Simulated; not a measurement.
RbCaH$_{3}$ (cubic perovskite, space group No. 221) at seven volumes, HSE06 (plane waves, PAW), scaled uniformly. One row is withheld.

| V (Å³/atom) | P (GPa) |
|---|---|
| 16.879 | ? |
| 17.436 | 1.75 |
| 17.992 | 0.81 |
| 18.549 | 0.00 |
| 19.105 | -0.70 |
| 19.662 | -1.31 |
| 20.218 | -1.84 |

**Question.** Fit the shown pressures and predict the withheld one.

**Answer.** P = (3/2)B₀(x^(7/2) − x^(5/2))[1 + (3/4)(B′ − 4)(x − 1)] with x = (V₀/V)^(2/3). Least squares on the six rows gives V₀ = 18.549 Å³/atom, B₀ = 25.1 GPa, B′ = 3.79. At V = 16.879, x = 1.0649 and P = 2.83 GPa. The run itself gave 2.83 GPa.

Space group Pm-3m (cubic perovskite). The first step of the workflow began from a Materials Project structure, measured or hypothetical; the Crystallography Open Database files this formula in space group No. 221, but the cells were not matched. Its standing as an ambient phase is unchecked. Symmetry was held in the HSE06 relaxation; whether a distortion lowers the energy is not shown.

Potentials: the later of the program's two PAW sets.
